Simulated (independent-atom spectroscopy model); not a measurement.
## Ion backscattering of CsGdZnSe₃

Material: CsGdZnSe₃, density 5.439 g/cm³ (from a cell in the Crystallography Open Database). Simulated ion backscattering from a thin film (Rutherford cross sections with L'Ecuyer screening, mean atomic weights, no energy loss or resonances); ideal resolution, and atoms about as light as the ion give no peak.

Conditions: 1.5 MeV ⁴He ions, scattering angle 120°.

| energy (keV) | assignment | relative intensity | kinematic factor | cross section (b/sr) |
| --- | --- | --- | --- | --- |
| 1248 | Zn | 22.1 | 0.8320 | 3.65 |
| 1288 | Se | 85.3 | 0.8588 | 4.69 |
| 1370 | Cs | 74.1 | 0.9136 | 12.2 |
| 1390 | Gd | 100.0 | 0.9265 | 16.5 |
